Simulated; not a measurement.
Input:

Input:
```yaml
crystal:
  lattice:
    - [3.2807040083, 0.0, 0.0]
    - [-1.6403520041, 2.8411730135, 0.0]
    - [0.0, 0.0, 11.9547653009]
  atoms:
    - { symbol: Ge, position: [0.3333333333, 0.6666666667, 0.75] }
    - { symbol: Ge, position: [0.6666666667, 0.3333333333, 0.25] }
    - { symbol: Ta, position: [0.3333333333, 0.6666666667, 0.0923556528] }
    - { symbol: Ta, position: [0.6666666667, 0.3333333333, 0.5923556528] }
    - { symbol: Ta, position: [0.6666666667, 0.3333333333, 0.9076443472] }
    - { symbol: Ta, position: [0.3333333333, 0.6666666667, 0.4076443472] }
    - { symbol: N, position: [0.0, 0.0, 0.0] }
    - { symbol: N, position: [0.0, 0.0, 0.5] }
kpoints:
  mp_grid: { grid: [14, 14, 4] }
hamiltonian:
  xc: r2scan
  pseudopotentials: { paw: { folder: ./paw }, kind: paw }
scf:
  occupations: { method: gaussian, width: 0.05 }
relax:
  f_tol: 0.002
  max_steps: 60
  cell: { stress_tol: 0.015 }
output: { eigenvalues: true }
```

Output (shortened):

```
Pseudopotential: Ge, paw, valence charge 14
Pseudopotential: Ta, paw, valence charge 13
Pseudopotential: N, paw, valence charge 5
Functional definition: r2SCAN
Crystal: 8 atoms, lattice volume = 111.431 Å³
Basis set: ecut = 500 eV, 2773 PW (Γ), exchange–correlation on 96×96×360 points (64 copies of the dense FFT grid, shifted against one another)
Bands: 54, of which v1, the nominal top of the filled ones, is band 45 counted from 1 (44 counted from 0)
Symmetry: 24 space group operations
Space group: P63/mmc (ITA 194), of the structure as read, at distance tolerance 4.8e-5 Å
k-points: 72 of 784
SCF 1 converged in 10 iterations: F = -49160.776043 eV  dr2 = 8.03e-9
relax step   1: F+E_penalty+E_count = -49160.77604262 eV  Δ(F+E_penalty+E_count) = +0.000e0 eV  max|allowed force component| = 6.173e-2 eV/Å  Δτ_max = 0.0000 Å  P = -0.045 GPa  Ω = 111.431 Å³  (10 SCF iters, dr2 threshold 1.00e-7 eV, accepted)
Crystal: 8 atoms, lattice volume = 111.509 Å³
SCF 2 converged in 7 iterations: F = -49160.776834 eV  dr2 = 2.70e-8
relax step   2: F+E_penalty+E_count = -49160.77683443 eV  Δ(F+E_penalty+E_count) = -7.918e-4 eV  max|allowed force component| = 1.482e-2 eV/Å  Δτ_max = 0.0036 Å  P = -0.148 GPa  Ω = 111.509 Å³  energy of the carried Pulay correction = -2.332e-5 eV  (7 SCF …
Crystal: 8 atoms, lattice volume = 111.390 Å³
SCF 3 converged in 6 iterations: F = -49160.776938 eV  dr2 = 1.74e-8
relax step   3: F+E_penalty+E_count = -49160.77693750 eV  Δ(F+E_penalty+E_count) = -1.031e-4 eV  max|allowed force component| = 1.206e-3 eV/Å  Δτ_max = 0.0010 Å  P = +0.078 GPa  Ω = 111.390 Å³  energy of the carried Pulay correction = +1.232e-5 eV  (6 SCF …
Crystal: 8 atoms, lattice volume = 111.429 Å³
SCF 4 converged in 5 iterations: F = -49160.776936 eV  dr2 = 1.93e-9
relax step   4: F+E_penalty+E_count = -49160.77693579 eV  Δ(F+E_penalty+E_count) = +1.710e-6 eV  max|allowed force component| = 5.406e-4 eV/Å  Δτ_max = 0.0000 Å  P = -0.003 GPa  Ω = 111.429 Å³  energy of the carried Pulay correction = +5.566e-7 eV  (5 SCF …
Crystal: 8 atoms, lattice volume = 111.429 Å³
SCF 5 converged in 6 iterations: F = -49160.776930 eV  dr2 = 6.31e-13
relax step   5: F+E_penalty+E_count = -49160.77692980 eV  Δ(F+E_penalty+E_count) = +5.995e-6 eV  max|allowed force component| = 5.202e-4 eV/Å  Δτ_max = 0.0000 Å  P = -0.003 GPa  Ω = 111.429 Å³  stress off target by 3.12e-3 GPa  SCF on the basis re-selected at …
SCF converged after 6 iterations
Stability not checked: this state was not tested for a lower state beside it, because too few of the mixer's solves of this state at the end of the SCF gave a …
Free energy (F): -49160.776930 eV
Harris-Foulkes:  -49160.776930 eV  (|F-HF|=7.28e-12)
Internal energy: -49160.771201 eV  (E = F + TS)
E sigma→0 (E₀):  -49160.774065 eV
Entropy (-TS):   -0.005729 eV (-0.716 meV/atom)
Fermi energy:    18.337467 eV
--- Per-component energies (eV) ---
  E_band       = -548.856022
  E_kinetic    = 2032.059800
  E_local      = -6011.456261  (includes V_loc(G=0)·N_el)
  E_nonlocal   = 463.374994
  E_hartree    = 2655.959844
  E_xc         = -1476.640469
  E_vxc        = -1349.977072  (∫ρ·V_xc dr)
  E_paw        = -37642.759502  (= ΣΔE_a)
  E_vpaw       = -1063.696249  (= ΣTr[D̂ρ^β])
  E_aug_tail   = 0.000230  (compensation charges beyond the density's cutoff)
  E_vtau       = 68.918842  (kinetic-family band-sum trace: ∫τ·v_τ [+ j·A + Jᵃ·Aᵃ] dr)
  E_ewald      = -9176.053034
  E_core_change = -5.256802  (= ΣΔE_core)
  E_smearing   = -0.005729  (= −TS)
  E_closure    =  0.000000  (closes the sum)
  Σ components = -49160.776930   (vs F -49160.776930, Δ=0.00e0)
--- Forces (eV/Å), atoms counted from 1 ---
  atom   1  Ge     0.00000000     0.00000000     0.00000000
  atom   2  Ge     0.00000000     0.00000000     0.00000000
  atom   3  Ta     0.00000000     0.00000000    -0.00052018
  atom   4  Ta     0.00000000     0.00000000    -0.00052018
  atom   5  Ta     0.00000000     0.00000000     0.00052018
  atom   6  Ta     0.00000000     0.00000000     0.00052018
  atom   7  N      0.00000000     0.00000000     0.00000000
  atom   8  N      0.00000000     0.00000000     0.00000000
  max |Σ_I F_I| component: 3.93e-17 eV/Å
--- Stress (GPa, compression-positive) ---
       -0.003103       0.000000       0.000000
        0.000000      -0.003103       0.000000
        0.000000       0.000000      -0.003121
  P = ⅓ Tr σ = -0.0031 GPa (-0.031 kbar)
--- Band table (eV; the first three rows and the last of 72) ---
  k-point 0: bands = ["-52.3734", "-52.3727", "-52.3019", "-52.3013", "-18.6692", "-18.6361", "-18.1666", "-18.1666", "-18.1649", "-18.1649", "-18.0396", "-18.0396", "-18.0378", "-18.0378", "-18.0022", "-17.9646", "-6.7935", "-6.7935", "-6.7933", "-6.7933", …
  k-point 1: bands = ["-52.3733", "-52.3728", "-52.3018", "-52.3014", "-18.6646", "-18.6412", "-18.1664", "-18.1664", "-18.1652", "-18.1652", "-18.0393", "-18.0393", "-18.0381", "-18.0381", "-17.9965", "-17.9699", "-6.7934", "-6.7934", "-6.7933", "-6.7933", …
  k-point 2: bands = ["-52.3730", "-52.3730", "-52.3016", "-52.3016", "-18.6531", "-18.6531", "-18.1658", "-18.1658", "-18.1658", "-18.1658", "-18.0387", "-18.0387", "-18.0387", "-18.0387", "-17.9829", "-17.9829", "-6.7934", "-6.7934", "-6.7934", "-6.7934", …
  k-point 71: bands = ["-52.3178", "-52.3178", "-52.3120", "-52.3120", "-18.5960", "-18.5960", "-18.5425", "-18.5425", "-18.5127", "-18.5127", "-18.2201", "-18.2201", "-18.0709", "-18.0709", "-18.0436", "-18.0436", "-6.7778", "-6.7778", "-6.7751", "-6.7751", …
--- Relaxed structure (4 steps of the walk, 4 accepted, 1 SCFs on fresh bases) ---
  F+E_penalty+E_count = -49160.77692980 eV   max|allowed force component| = 5.202e-4 eV/Å   (the final SCF, on the basis selected at the relaxed cell)
  cell:  # Å, volume = 111.4291 Å³
    - [3.275749431180942, -2.88238833909935e-11, 0.0]
    - [-1.6378747155655087, 2.836882223849532, 0.0]
    - [3.318826812128235e-19, 0.0, 11.990755599200945]
  atoms:
    - { symbol: Ge, position: [0.33333333333333337, 0.6666666666666667, 0.75] }
    - { symbol: Ge, position: [0.6666666666666669, 0.33333333333333337, 0.24999999999999997] }
    - { symbol: Ta, position: [0.33333333333333337, 0.6666666666666667, 0.09213311194346194] }
    - { symbol: Ta, position: [0.6666666666666669, 0.33333333333333337, 0.5921331119434621] }
    - { symbol: Ta, position: [0.6666666666666669, 0.33333333333333337, 0.907866888056538] }
    - { symbol: Ta, position: [0.33333333333333337, 0.6666666666666667, 0.407866888056538] }
    - { symbol: N, position: [0.0, 0.0, 0.0] }
    - { symbol: N, position: [0.0, 0.0, 0.49999999999999994] }
```

Cost: roughly 3 core-minutes on shared cores.

Space group P6_3/mmc. The start of the workflow was typed in or built on a structure type; neither database checked (COD, Materials Project) lists it. Its standing as an ambient phase is unchecked. The cell was relaxed with r²SCAN under the symmetry of its start; whether a distortion lowers the energy is not shown. The run is not spin-polarised. Spin–orbit coupling is left out wherever it is not named.

Potentials: the earlier of the program's two PAW sets. The files were generated under PBE; for other functionals the program regenerates the frozen cores, and for LDA and PBEsol the local potential too.

The program is a plane-wave DFT code.
